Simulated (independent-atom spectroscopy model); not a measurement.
## Electron backscattering and penetration of Cs₂AgSbS₄

Material: Cs₂AgSbS₄, density 3.823 g/cm³ (from a DFT-relaxed cell). Monte Carlo simulation with 6000 electron tracks, free-atom Dirac elastic cross sections and the Joy-Luo stopping power; no straggling, secondaries or channelling.

Beam tilt 0° from the normal.

| beam (keV) | backscatter coefficient | mean exit energy / beam energy | depth holding 99 % of tracks (nm) | median deposition depth (nm) | radius holding 90 % of exits (nm) |
| --- | --- | --- | --- | --- | --- |
| 15 | 0.36 | 0.72 | 1500 | 460 | 810 |
| 30 | 0.37 | 0.73 | 4700 | 1400 | 2600 |
| 50 | 0.38 | 0.72 | 11000 | 3400 | 6000 |

Run: 3.7 s of CPU time on 1 thread of Intel(R) Xeon(R) Processor @ 2.60GHz (shared host), peak memory 0.87 GiB.
